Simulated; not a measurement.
EuInPt$_{4}$:
```cif
data_EuInPt4
_chemical_formula_sum 'Eu1 In1 Pt4'
_space_group_name_H-M_alt 'P 1'
_space_group_IT_number 1
_cell_length_a 5.40245
_cell_length_b 5.40245
_cell_length_c 5.40245
_cell_angle_alpha 60.000
_cell_angle_beta 60.000
_cell_angle_gamma 60.000
loop_
_space_group_symop_operation_xyz
  'x, y, z'
loop_
_atom_site_label
_atom_site_type_symbol
_atom_site_fract_x
_atom_site_fract_y
_atom_site_fract_z
_atom_site_occupancy
Eu1 Eu 0.50000 0.50000 0.50000 1
In1 In 0.75000 0.75000 0.75000 1
Pt1 Pt 0.12444 0.12444 0.62669 1
Pt2 Pt 0.12444 0.62669 0.12444 1
Pt3 Pt 0.62669 0.12444 0.12444 1
Pt4 Pt 0.12444 0.12444 0.12444 1
```
The run started spin-polarised and ended ferromagnetic.

Relaxed with r²SCAN.

**Question.** Which orbitals make up the states near the Fermi level in r²SCAN in a plane-wave PAW code?

**Answer.** Within 0.5 eV of the Fermi level: Eu 4f 71 %, Pt 5d 19 %. Projections are on Löwdin-orthogonalised atomic valence shells; empty p or d shells of many metals are not among them.

**Question.** Tabulate the density of states.

**Answer.** States/eV per cell of 6 atoms, in 0.25 eV bins, energy from the Fermi level.

| E (eV) | total | Pt 5d | Eu 4f | Eu 5d |
|---|---|---|---|---|
| -7.85 | 1.16 | 0.24 | 0.00 | 0.04 |
| -7.60 | 1.20 | 0.27 | 0.00 | 0.06 |
| -7.35 | 1.16 | 0.31 | 0.00 | 0.07 |
| -7.10 | 2.75 | 1.17 | 0.00 | 0.24 |
| -6.85 | 4.73 | 2.27 | 0.01 | 0.49 |
| -6.60 | 1.89 | 0.89 | 0.00 | 0.21 |
| -6.35 | 0.02 | 0.01 | 0.00 | 0.00 |
| -6.10 | 2.83 | 1.81 | 0.00 | 0.23 |
| -5.85 | 4.98 | 3.51 | 0.01 | 0.33 |
| -5.60 | 4.57 | 3.56 | 0.01 | 0.24 |
| -5.35 | 4.32 | 3.44 | 0.01 | 0.16 |
| -5.10 | 10.86 | 8.58 | 0.03 | 0.35 |
| -4.85 | 6.21 | 5.39 | 0.02 | 0.15 |
| -4.60 | 9.52 | 8.15 | 0.03 | 0.22 |
| -4.35 | 9.06 | 7.76 | 0.03 | 0.24 |
| -4.10 | 8.93 | 7.37 | 0.03 | 0.23 |
| -3.85 | 6.66 | 5.61 | 0.03 | 0.22 |
| -3.60 | 5.73 | 4.82 | 0.02 | 0.24 |
| -3.35 | 8.72 | 7.26 | 0.03 | 0.44 |
| -3.10 | 7.85 | 6.48 | 0.03 | 0.45 |
| -2.85 | 7.01 | 5.75 | 0.03 | 0.40 |
| -2.60 | 8.68 | 7.12 | 0.04 | 0.53 |
| -2.35 | 6.68 | 5.57 | 0.06 | 0.37 |
| -2.10 | 7.32 | 6.38 | 0.09 | 0.31 |
| -1.85 | 13.86 | 12.72 | 0.23 | 0.36 |
| -1.60 | 6.15 | 5.54 | 0.10 | 0.15 |
| -1.35 | 7.31 | 6.61 | 0.14 | 0.17 |
| -1.10 | 5.56 | 4.31 | 0.22 | 0.40 |
| -0.85 | 6.79 | 4.55 | 0.74 | 0.40 |
| -0.60 | 3.63 | 1.85 | 0.97 | 0.17 |
| -0.35 | 18.08 | 1.73 | 15.60 | 0.13 |
| -0.10 | 11.06 | 1.82 | 8.64 | 0.14 |
| 0.15 | 2.80 | 1.45 | 0.53 | 0.13 |
| 0.40 | 2.89 | 1.42 | 0.21 | 0.20 |
| 0.65 | 2.25 | 0.91 | 0.10 | 0.19 |
| 0.90 | 3.44 | 1.34 | 0.11 | 0.45 |
| 1.15 | 1.74 | 0.84 | 0.03 | 0.26 |
| 1.40 | 2.05 | 0.91 | 0.03 | 0.38 |
| 1.65 | 3.26 | 1.29 | 0.03 | 0.57 |
| 1.90 | 1.81 | 0.66 | 0.01 | 0.28 |
| 2.15 | 0.79 | 0.14 | 0.01 | 0.20 |
| 2.40 | 2.20 | 0.37 | 0.03 | 0.50 |
| 2.65 | 2.69 | 0.44 | 0.03 | 0.69 |
| 2.90 | 3.48 | 0.59 | 0.04 | 1.08 |
| 3.15 | 3.84 | 0.61 | 0.04 | 1.67 |
| 3.40 | 3.80 | 0.56 | 0.06 | 1.81 |
| 3.65 | 3.58 | 0.50 | 0.05 | 1.87 |
| 3.90 | 3.42 | 0.44 | 0.05 | 1.79 |
| 4.15 | 3.79 | 0.45 | 0.05 | 1.97 |
| 4.40 | 3.98 | 0.41 | 0.08 | 2.03 |
| 4.65 | 3.26 | 0.29 | 0.12 | 1.56 |

Space group F-43m. The first step of the workflow began from a Materials Project structure, measured or hypothetical; the Crystallography Open Database copy checked does not list it. With Eu and In taken as one species the cell has the higher symmetry Fd-3m, so it may be an ordered model of a mixed-site phase. Its standing as an ambient phase is unchecked. The r²SCAN relaxation kept the symmetry of its start; whether a distortion lowers the energy is not shown. Spin order of the final state: ferromagnetic, the only order run, not a proven ground state. Caveat: open 4f shells can settle in a state that is not the lowest. Other orbital occupations within this spin state were not tried. No Hubbard U is applied. Spin–orbit coupling is left out wherever it is not named.

Potentials: the later of the program's two PAW sets.
